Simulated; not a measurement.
TiP$_{4}$Si$_{2}$:
```
CELL_PARAMETERS angstrom
      3.52415     0.00000     0.00000
     -1.76207     3.05200     0.00000
      0.00000     0.00000    45.00000
ATOMIC_POSITIONS crystal
  P  0.33333 0.66667 0.39782
  Si 0.66667 0.33333 0.41948
  P  0.66667 0.33333 0.46858
  Ti 0.00000 0.00000 0.50000
  P  0.33333 0.66667 0.53142
  Si 0.33333 0.66667 0.58052
  P  0.66667 0.33333 0.60218
```
Free-standing layer in the xy plane with vacuum along z and no interaction between images.

In-plane strain on the r²SCAN+D4-relaxed layer, atoms relaxed; DFT-r²SCAN+D4 with PAW potentials. Strained cells keep their symmetry and size, so buckling under compression is not allowed; words on stability below refer to the unstrained layer.

```json
[
 {"strain x / y (%)": "-2 / -2", "ΔE (meV/atom)": "9.5", "tension xx (N/m)": "-5.12", "tension yy (N/m)": "-5.12", "thickness (Å)": "9.31", "work function (eV)": "5.12"},
 {"strain x / y (%)": "-1 / 0", "ΔE (meV/atom)": "…", "tension xx (N/m)": "…", "tension yy (N/m)": "…", "thickness (Å)": "…", "work function (eV)": "…"},
 {"strain x / y (%)": "0 / 0", "ΔE (meV/atom)": "0.0", "tension xx (N/m)": "0.00", "tension yy (N/m)": "0.00", "thickness (Å)": "9.20", "work function (eV)": "5.22"},
 {"strain x / y (%)": "1 / 0", "ΔE (meV/atom)": "0.9", "tension xx (N/m)": "1.93", "tension yy (N/m)": "0.46", "thickness (Å)": "9.17", "work function (eV)": "5.23"},
 {"strain x / y (%)": "2 / 2", "ΔE (meV/atom)": "…", "tension xx (N/m)": "…", "tension yy (N/m)": "…", "thickness (Å)": "…", "work function (eV)": "…"}
]
```

Complete the blanks.


- -1 / 0, ΔE (meV/atom): 1.0
- -1 / 0, tension xx (N/m): -1.99
- -1 / 0, tension yy (N/m): -0.47
- -1 / 0, thickness (Å): 9.22
- -1 / 0, work function (eV): 5.19
- 2 / 2, ΔE (meV/atom): 9.0
- 2 / 2, tension xx (N/m): 4.52
- 2 / 2, tension yy (N/m): 4.52
- 2 / 2, thickness (Å): 9.09
- 2 / 2, work function (eV): 5.29

Space group P-3m1 (MA2Z4 (octahedral core, outer Z over the far inner Z)-type). The layer was typed in or built on a layer type; whether it exists free-standing was not checked. The cell was relaxed with r²SCAN+D4 under the symmetry of its start; whether a distortion lowers the energy is not shown. No spin polarisation was allowed.

Potentials: the later of the program's two PAW sets.
